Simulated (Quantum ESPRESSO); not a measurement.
```yaml
crystal:
  lattice:
    - [0.00000, 4.71625, 7.36277]
    - [2.35958, 0.00000, 7.36277]
    - [2.35958, 4.71625, 0.00000]
  atoms:
    - { symbol: Si, position: [0.56323, 0.56323, 0.93677] }
    - { symbol: Si, position: [0.93677, 0.93677, 0.56323] }
    - { symbol: Si, position: [0.68677, 0.68677, 0.31323] }
    - { symbol: Si, position: [0.31323, 0.31323, 0.68677] }
    - { symbol: O, position: [0.62500, 0.12500, 0.62500] }
    - { symbol: O, position: [0.12500, 0.62500, 0.62500] }
    - { symbol: O, position: [0.62500, 0.62500, 0.12500] }
    - { symbol: O, position: [0.62500, 0.62500, 0.62500] }
    - { symbol: O, position: [0.18656, 0.81344, 0.18656] }
    - { symbol: O, position: [0.81344, 0.18656, 0.81344] }
    - { symbol: O, position: [0.06344, 0.43656, 0.06344] }
    - { symbol: O, position: [0.43656, 0.06344, 0.43656] }
```
Geometry: a computed entry of the Materials Project; it was not checked against measured cells. It is SiO2 in Fddd; whether this form has been observed was not checked. Stability against distortions was not tested. Forces on the atoms reach 0.21 eV/Å at this level.

A lattice sum over point charges, one formal value an element (Si +4, O -2), with no Sternheimer factor, costs far less than a self-consistent run. Taken along the main axis of each site's self-consistent tensor, it gives:

```csv
site,"V along that axis, point charges (a.u.)"
"Si (atoms 1, 2, 3, 4)",-0.021
"O1 (atoms 5, 6, 7, 8)",0.497
"O2 (atoms 9, 10, 11, 12)",0.382
```

How do the values of the PAW reconstruction of the field gradient on a scalar-relativistic PBE ground state (a modified build of Quantum ESPRESSO, JTH datasets) compare?


```csv
site,"Vzz, PAW (a.u.)",PAW over point charges
Si,0.082,-3.8
O1,1.020,2.1
O2,0.888,2.3
```
Along that axis the sign differs on Si.  Cores are frozen. Against all-electron runs on small test molecules, this scheme's |Vzz| missed by −6 % on Si, −2 to +6 % on O.
